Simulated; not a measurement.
# Notes on a calculation: YTh

Level of theory: DFT, PBEsol, scalar-relativistic, no spin polarisation; plane waves to 420 eV with PAW datasets, Γ-centred 10×10×6 mesh, 0.05 eV Gaussian smearing; PAW files: the program's generated set soft_2.

The chain of runs began from a structure of the Materials Project database, expanded in volume; all values here are this work's own. Such entries can be computed or ordered models and not known phases.

The first cell:

```yaml
crystal:
  lattice:
    - [2.05920, -2.89227, 0.00000]
    - [2.05920, 2.89227, 0.00000]
    - [0.00000, 0.00000, 5.86435]
  atoms:
    - { symbol: Th, position: [0.00000, 0.00000, 0.00000] }
    - { symbol: Y, position: [0.50000, 0.50000, 0.50000] }
```

The runs in order:

```csv
run,level,k-mesh,kind,V (Å³/atom),P (GPa),E − E(final) (meV/atom),gap on the mesh (eV)
1,PBEsol,6×6×4,fixed cell,34.93,-5.2,–,metal
2,PBEsol,6×6×4,"shape and atoms relaxed, volume fixed",34.93,-5.4,–,metal
3,PBEsol,6×6×4,"shape and atoms relaxed, volume fixed",33.66,-4.1,–,metal
4,PBEsol,6×6×4,"shape and atoms relaxed, volume fixed",31.98,-2.1,–,metal
5,PBEsol,6×6×4,"shape and atoms relaxed, volume fixed",30.66,-0.3,–,metal
6,PBEsol,10×10×6,"shape and atoms relaxed, volume fixed",30.66,-0.4,0.2,metal
7,PBEsol,10×10×6,"shape and atoms relaxed, volume fixed",30.56,-0.2,0.0,metal
```

At this volume the pressure is -0.24 GPa; it isn't quite the equilibrium of this level of theory.

The final structure (symmetry read at 0.01 Å). It takes space group Cmmm (No. 65, orthorhombic). The conventional cell has a = 3.538 Å, b = 5.847 Å, c = 5.910 Å, α = 90.00°, β = 90.00°, γ = 90.00°. Around Th (site symmetry mmm) lie 6 Th at 3.42 to 3.54 Å and 4 Y at 3.44 Å. Y (site symmetry mmm) has 6 Y at 3.42 to 3.54 Å and 4 Th at 3.44 Å as nearest neighbours. (Neighbours are counted to 15 % beyond the shortest distance.)

- At the final geometry the gap, band path included, is zero (metallic).
- The runs in the table took roughly 1.7 core-minutes.

**Reading the result.**

The calculation's cell holds 23 valence electrons, an odd number. Without magnetic order each band takes two, so one stays part-filled and the crystal must be a metal. (Only strong correlation, outside this picture, could make a Mott insulator of it.)

These numbers lack spin–orbit coupling.
